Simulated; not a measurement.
A plane-wave DFT run (scalar-relativistic PAW potentials unless the input names others): input and command.

```yaml
crystal:
  lattice:
    - [0.0, 3.3886789292, 3.3886789292]
    - [3.3886789292, 0.0, 3.3886789292]
    - [3.3886789292, 3.3886789292, 0.0]
  atoms:
    - { symbol: Li, position: [0.5, 0.5, 0.5] }
    - { symbol: In, position: [0.0, 0.0, 0.0] }
    - { symbol: In, position: [0.25, 0.25, 0.25] }
basis:
  ecutwfc: 420
kpoints:
  mp_grid: { grid: [10, 10, 10] }
hamiltonian:
  xc: pbe
scf:
  occupations: { method: gaussian, width: 0.1 }
  max_iter: 50
output:
  forces: true
  eigenvalues: true
  stress: true
magnetization:
  spin_polarized: [1, 2]
```

```bash
dft run input.yaml --threads 2 --pin off --max-ram 5120MiB --backend cpu --events-out ev --progress --plain --runs-dir out
```

Q: What is wrong with this input?

A: The program refuses it, because of a value of the wrong type (magnetization.spin_polarized: not typed → [1, 2]). Without that key it is accepted.

Abridged log:
```
Error: YAML parse error: error: line 24 column 19: expected string scalar
  --> <input>:24:19
   |
22 |   stress: true
23 | magnetization:
24 |   spin_polarized: [1, 2]
   |                   ^ expected string scalar
```